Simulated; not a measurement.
KNbO$_{3}$:
```cif
data_KNbO3
_chemical_formula_sum 'Nb1 K1 O3'
_space_group_name_H-M_alt 'P 1'
_space_group_IT_number 1
_cell_length_a 3.94310
_cell_length_b 3.94310
_cell_length_c 3.99328
_cell_angle_alpha 90.000
_cell_angle_beta 90.000
_cell_angle_gamma 90.000
loop_
_space_group_symop_operation_xyz
  'x, y, z'
loop_
_atom_site_label
_atom_site_type_symbol
_atom_site_fract_x
_atom_site_fract_y
_atom_site_fract_z
_atom_site_occupancy
Nb1 Nb 0.50000 0.50000 0.44212 1
K1 K 0.00000 0.00000 0.93095 1
O1 O 0.50000 0.50000 0.91188 1
O2 O 0.50000 0.00000 0.41052 1
O3 O 0.00000 0.50000 0.41052 1
```

Relaxed with LDA.

Decompose the optical modes at the zone centre into irreducible representations, and say which are infrared and Raman allowed.

Point group 4mm: Γ_opt = 3A1 + B1 + 4E. Infrared: A1, E. Raman: A1, B1, E.

Assign frequencies (DFPT, DFT-LDA with PAW potentials; without the LO–TO term).

E 97i, A1 182, E 183, A1 247, E 248, B1 257, E 516, A1 571 cm⁻¹.

Subscripts of B labels follow the axes of the standard setting.

Space group P4mm. This is a known high-temperature phase of the composition, computed here at zero pressure and temperature. Symmetry was held in the LDA relaxation. At this level the phase is dynamically unstable (imaginary phonons). No spin polarisation was allowed.

Potentials: the later of the program's two PAW sets.
